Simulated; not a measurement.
ZrMo₂ (cubic Laves (MgCu2 type), Fd-3m) under volume change, the unnamed program at the PBE level (PAW), scaled uniformly.

```
V (Å³/atom)  E − E(relaxed) (meV/atom)  P (GPa)
-----------  -------------------------  -------
16.717                           102.4    21.41
17.269                            43.2    13.20
17.820                            10.3     6.12
18.371                             0.0     0.00
18.922                             9.3    -5.28
19.473                             ___      ___
20.024                             ___      ___
```

Problem. Some entries are withheld; supply them.

Solution. 
- 19.473, E − E(relaxed) (meV/atom): 35.5
- 19.473, P (GPa): -9.82
- 20.024, E − E(relaxed) (meV/atom): 76.1
- 20.024, P (GPa): -13.73

Problem. What does a third-order Birch–Murnaghan fit give for V₀, B₀ and B′?

Solution. V₀ = 18.37 Å³/atom, B₀ = 189 GPa, B′ = 3.9.

The workflow started from an entry of the Crystallography Open Database (COD). Its standing as an ambient phase is unchecked. The cell was relaxed with PBE under the symmetry of its start; whether a distortion lowers the energy is not shown. No spin polarisation was allowed.

Potentials: the later of the program's two PAW sets.
